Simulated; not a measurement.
Total density of states per atom from DFT-PBEsol with PAW potentials, in 0.25 eV bins, energy from the Fermi level:

```
E (eV) | states/eV/atom
    -7.85 | ##### 0.43
    -7.60 | ###### 0.49
    -7.35 | ##### 0.41
    -7.10 | #### 0.31
    -6.85 | ######## 0.61
    -6.60 | ############### 1.18
    -6.35 | ############################## 2.41
    -6.10 | ################### 1.52
    -5.85 | ########## 0.81
    -5.60 | ####### 0.57
    -5.35 | ##### 0.44
    -5.10 | #### 0.35
    -4.85 | #### 0.29
    -4.60 | ### 0.24
    -4.35 | ## 0.20
    -4.10 | ## 0.18
    -3.85 | ## 0.18
    -3.60 | ### 0.25
    -3.35 | ### 0.28
    -3.10 | ##### 0.37
    -2.85 | ###### 0.45
    -2.60 | ####### 0.60
    -2.35 | ######## 0.63
    -2.10 | ######## 0.66
    -1.85 | ######### 0.74
    -1.60 | ########### 0.89
    -1.35 | ############## 1.15
    -1.10 | ############# 1.08
    -0.85 | ######## 0.62
    -0.60 | #### 0.35
    -0.35 | ##### 0.42
    -0.10 | ##################### 1.66
     0.15 | ############## 1.10
     0.40 | ######## 0.66
     0.65 | ###### 0.52
     0.90 | #### 0.31
     1.15 | #### 0.33
     1.40 | #### 0.35
     1.65 | #### 0.34
     1.90 | #### 0.33
     2.15 | #### 0.31
     2.40 | ##### 0.39
     2.65 | ##### 0.41
     2.90 | #### 0.36
     3.15 | #### 0.34
     3.40 | #### 0.33
     3.65 | #### 0.33
     3.90 | #### 0.35
     4.15 | ##### 0.38
     4.40 | ##### 0.37
     4.65 | #### 0.36
```

Which compound is it?
A. AlN, rock salt
B. IrC, rock salt
C. SiGeC2, P-4m2 (Si on 1a, C on 2g, Ge on 1c)
D. TiC, CsCl type

B, IrC, rock salt. Within 0.5 eV of the Fermi level: Ir 5d 61 %, C 2p 30 %. Projections are on Löwdin-orthogonalised atomic valence shells; empty p or d shells of many metals are not among them.

Space group Fm-3m (rock salt). The start of the workflow was typed in or built on a structure type; neither database checked (COD, Materials Project) lists it. Whether it is the stable phase at ambient conditions was not checked. The PBEsol relaxation kept the symmetry of its start. At this level the phase is dynamically unstable (imaginary phonons). No spin polarisation was allowed. Its formation energy is positive at this level, so the cell may be metastable or incomplete. Scalar-relativistic: spin–orbit coupling is off unless named, which matters more the heavier the elements.

Potentials: the earlier of the program's two PAW sets. The files were generated under PBE; for other functionals the program regenerates the frozen cores, and for LDA and PBEsol the local potential too.
